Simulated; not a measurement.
CdIn₂O₄:
Space group Fd-3m, origin choice 1 (No. 227); a = b = c = 9.1909 Å, α = β = γ = 90.00°

| atom | site | symmetry | x | y | z |
|---|---|---|---|---|---|
| In | 16d | .-3m | 0.6250 | 0.6250 | 0.6250 |
| O | 32e | .3m | 0.3877 | 0.3877 | 0.3877 |
| Cd | 8a | -43m | 0.0000 | 0.0000 | 0.0000 |
(The calculation used a cell of 14 atoms; values per cell refer to that cell.)

This is the PBEsol-relaxed structure.

**Question.** All from the unnamed program at the PBEsol level (PAW), unless another level is named. Predict the band gap.

**Answer.** 0.97 eV (indirect).

**Question.** Predict the weight of the conduction-edge state by species (Voronoi cells).

**Answer.** O 51 %, In 25 %, Cd 24 %.

**Question.** And the valence-band maximum?

**Answer.** at L.

The cell was relaxed with PBEsol under the symmetry of its start. Spin–orbit coupling is left out wherever it is not named.

Potentials: the later of the program's two PAW sets.
